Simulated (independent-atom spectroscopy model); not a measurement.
Model calculation of the angle-resolved photoelectron peak ratio of a uniform film on a substrate, with effective attenuation lengths from TPP-2M inelastic mean free paths (nominal band gaps) corrected for elastic scattering by the single-scattering albedo, Dirac-Hartree-Slater cross sections, magic-angle geometry in the dipole approximation. Angles are from the surface normal. Film SiC (3.03 g/cm³) on GaN (6.15 g/cm³), photon energy 1486.7 eV, peaks C 1s (film) and Ga 2p3/2 (substrate).

Attenuation lengths: 2.36 nm for the film peak in the film, 0.886 nm for the substrate peak in the film and 0.707 nm in the substrate.

Question: The model is R = R∞·[1 − exp(−d/(L_f cos θ))]/exp(−d/(L_s cos θ)), with L_f and L_s the lengths of the film and substrate peaks in the film, and R∞ = 0.1597 the ratio of the two bulk signals. How thick is the film?

```
emission angle (°)  film/substrate ratio
                 0                 0.247
                10                 0.255
                20                 0.282
                30                 0.339
                40                 0.454
                45                 0.557
                50                 0.719
                55                 0.997
```

Answer: d = 1.2 nm. At normal emission 1 − exp(−d/L_f) = 0.399 and exp(−d/L_s) = 0.258, which gives R ≈ 0.247.
